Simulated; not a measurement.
A geometry of TiO₂ away from equilibrium: step 4 of the relaxation of a generated cell, TiO2 built in the cotunnite structure type. The numbers are results of PBEsol (plane waves to 420 eV, PAW, scalar-relativistic), not measurements. Γ-centred k-mesh 4×6×3 on the run's cell (coarser than for final values), Fermi–Dirac smearing 0.05 eV. The plane waves were selected for a different cell earlier on the path.

```
TiO2
1.0
    5.18058     0.00000     0.00000
    0.00000     3.10996     0.00000
    0.00000     0.00000     6.19332
Ti O
4 8
Direct
  0.75042   0.25000   0.61284
  0.25042   0.25000   0.88716
  0.24958   0.75000   0.38716
  0.74958   0.75000   0.11284
  0.63829   0.25000   0.92152
  0.13829   0.25000   0.57848
  0.36171   0.75000   0.07848
  0.86171   0.75000   0.42152
  0.51860   0.25000   0.34445
  0.01860   0.25000   0.15555
  0.48140   0.75000   0.65555
  0.98140   0.75000   0.84445
```

**Question.** What forces act on the atoms (eV/Å)?

**Answer.** 
| atom | Fx | Fy | Fz |
|---|---|---|---|
| Ti1 | 0.13 | 0.00 | -0.27 |
| Ti2 | 0.13 | 0.00 | 0.27 |
| Ti3 | -0.13 | 0.00 | 0.27 |
| Ti4 | -0.13 | 0.00 | -0.27 |
| O5 | -0.01 | 0.00 | 0.12 |
| O6 | -0.01 | 0.00 | -0.12 |
| O7 | 0.01 | 0.00 | -0.12 |
| O8 | 0.01 | 0.00 | 0.12 |
| O9 | -0.01 | 0.00 | 0.02 |
| O10 | -0.01 | 0.00 | -0.02 |
| O11 | 0.01 | 0.00 | -0.02 |
| O12 | 0.01 | 0.00 | 0.02 |

The path ends in Pnma (No. 62) (AFLOW prototype A2B_oP12_62_2c_c (C23, as in PbCl2)). No spin polarisation in the result.

The run could not lose the symmetry of its start.

The first start was generated by placing the elements on the sites of a structure type. A measured structure of TiO2 has the same space group, Pnma (No. 62); the sites were not compared with it. Another known form has space group No. 61.
